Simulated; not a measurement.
A starting guess for Au:

```xyz
4
Lattice="2.8840 0.0000 0.0000 -1.4420 2.4976 0.0000 0.0000 0.0000 9.4800" Properties=species:S:1:pos:R:3 pbc="T T T"
Au     0.0000     1.6651     7.1100
Au     0.0000     0.0000     0.0000
Au     1.4420     0.8325     2.3700
Au     0.0000     0.0000     4.7400
```

### Question
What pressure does plane-wave PAW PBEsol find here?

### Answer
-0.7 GPa.

### Question
Cell and atoms are relaxed under the start's symmetry. What changes?

### Answer
The volume shrinks by 0.3 % and the energy changes by -1 meV/atom; space group P6_3/mmc. Structure at the end of this first relaxation, on a coarse k-mesh:
```xyz
4
Lattice="2.8661 0.0000 0.0000 -1.4331 2.4821 0.0000 0.0000 0.0000 9.5672" Properties=species:S:1:pos:R:3 pbc="T T T"
Au     0.0000     1.6548     7.1754
Au     0.0000     0.0000     0.0000
Au     1.4331     0.8274     2.3918
Au     0.0000     0.0000     4.7836
```

The start of the workflow was typed in or built on a structure type; the Crystallography Open Database files this formula in space group No. 194, but the cells were not matched. It is not the phase usual at ambient conditions (space group No. 225). Symmetry was held in the PBEsol relaxation; its stability against distortions is not shown here. Scalar-relativistic: spin–orbit coupling is off unless named, which matters more the heavier the elements.

Potentials: the later of the program's two PAW sets.
